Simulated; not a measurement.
MnS:
```xyz
4
Lattice="1.8307 1.0570 5.9445 -1.8307 1.0570 5.9445 0.0000 -2.1140 5.9445" Properties=species:S:1:pos:R:3 pbc="T T T"
Mn     0.0000     0.0000     0.0000
S      0.0000     0.0000    13.3750
Mn     0.0000     0.0000     8.9167
S      0.0000     0.0000     4.4583
```
Starting moments (μB, in the order of the atoms Mn S Mn S): 4.5 0.0 -4.5 0.0.

Relaxed with r²SCAN. Special points in fractions of this cell's reciprocal vectors: Γ (0.000, 0.000, 0.000); T (0.500, 0.500, 0.500); H2 (0.812, 0.188, 0.500); H0 (0.500, -0.188, 0.188); L (0.500, 0.000, 0.000); S0 (0.344, -0.344, 0.000); S2 (0.656, 0.000, 0.344); F (0.500, 0.000, 0.500).

**Question.** List the band energies nearest the valence-band maximum at these points for r²SCAN (plane waves, PAW).

**Answer.** In eV from the valence-band maximum; about four levels below and three above (degenerate sets whole), none deeper than 8.9 eV; points with the same levels are listed once.

```csv
k,below,above
Γ ↑,-1.25 -1.25 -1.19 -1.12 -1.12,2.36 2.36 2.47
T ↑,-2.31 -2.31 -2.31 0.00 0.00,2.23 2.26 2.26
H2 ↑,-2.41 -2.37 -1.11 -0.80,2.44 2.59 3.00
L ↑,-2.67 -2.36 -0.87 -0.70,1.76 2.92 3.14
S0 ↑,-2.44 -2.32 -1.14 -0.83,2.41 2.67 2.92
F ↑,-2.67 -2.47 -0.89 -0.44,1.70 2.57 3.07
```

Space group R-3m (nearly rock salt). The cell lies within 0.08 Å of space group Fm-3m (rock salt), so the lower symmetry may be a remainder of the relaxation or due to the spin order. The r²SCAN relaxation kept the symmetry of its start, as lowered by the spin order. Spin order of the final state: antiferromagnetic, chosen from 3 collinear starts compared on coarse meshes (ties went to the first, and starts can fall back to one state), not a proven ground state. Other orbital occupations within this spin state were not tried. No Hubbard U is applied. Point labels and valley counts follow the cell and symmetry of the run, lower than the named group.

Potentials: the later of the program's two PAW sets.
